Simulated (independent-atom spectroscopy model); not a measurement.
Simulated ion backscattering from a thin film (Rutherford cross sections with L'Ecuyer screening, mean atomic weights, no energy loss or resonances); ideal resolution, and atoms about as light as the ion give no peak. Conditions: 2 MeV ⁴He ions, scattering angle 150°.

Question: Which composition gives this spectrum?

```
energy (keV)  relative intensity
        1145                 5.5
        1628                45.8
        1827               100.0
```

In this model the signal per atom, relative to the largest, is 0.0367 for the peak at 1145, 0.229 for the peak at 1628, 1.00 for the peak at 1827.

A. Ho₂Al₃Ge₄
B. HoAl₂Ge₂
C. Ho₈Al₃Ge₉
D. Ho₂AlGe₃

Answer: A. Assignments: 1145 Al, 1628 Ge, 1827 Ho. Intensity over signal per atom gives Al 5.5/0.0367 ≈ 150, Ge 45.8/0.229 ≈ 200, Ho 100.0/1.00 ≈ 100, in the ratio 3 : 4 : 2.
